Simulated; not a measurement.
IrPt:
```xyz
2
Lattice="3.0967 0.0000 0.0000 0.0000 3.0967 0.0000 0.0000 0.0000 3.0967" Properties=species:S:1:pos:R:3 pbc="T T T"
Ir     0.0000     0.0000     0.0000
Pt     1.5483     1.5483     1.5483
```

Relaxed with the unnamed program at the PBEsol level (PAW). Indices refer to the conventional cell of Pm-3m, a = 3.097 Å, b = 3.097 Å, c = 3.097 Å, α = 90.00°, β = 90.00°, γ = 90.00°.

Problem. Simulate the powder diffraction pattern (Cu Kα1, λ = 1.54056 Å; lines above 1 %) up to 2θ = 90°.

Solution. Simulated powder pattern, Cu Kα1, λ = 1.54056 Å (kinematic, ideal powder, no thermal factors, no anomalous dispersion; the 30 strongest lines at most, above 1 %, up to 2θ = 90°):

| 2θ (°) | d (Å) | I/Imax (%) | hkl |
|---|---|---|---|
| 41.19 | 2.190 | 100 | (110) |
| 59.67 | 1.548 | 17 | (200) |
| 75.08 | 1.264 | 36 | (211) |
| 89.43 | 1.095 | 12 | (220) |

The start of the workflow was typed in or built on a structure type; neither database checked (COD, Materials Project) lists it. Whether it is the stable phase at ambient conditions was not checked. Symmetry was held in the PBEsol relaxation. At this level the phase is mechanically unstable. No spin polarisation was allowed. Its formation energy is positive at this level. The pattern is that of a hypothetical CsCl-type cell. Scalar-relativistic: spin–orbit coupling is off unless named, which matters more the heavier the elements.

Potentials: the earlier of the program's two PAW sets. The files were generated under PBE; for other functionals the program regenerates the frozen cores, and for LDA and PBEsol the local potential too.
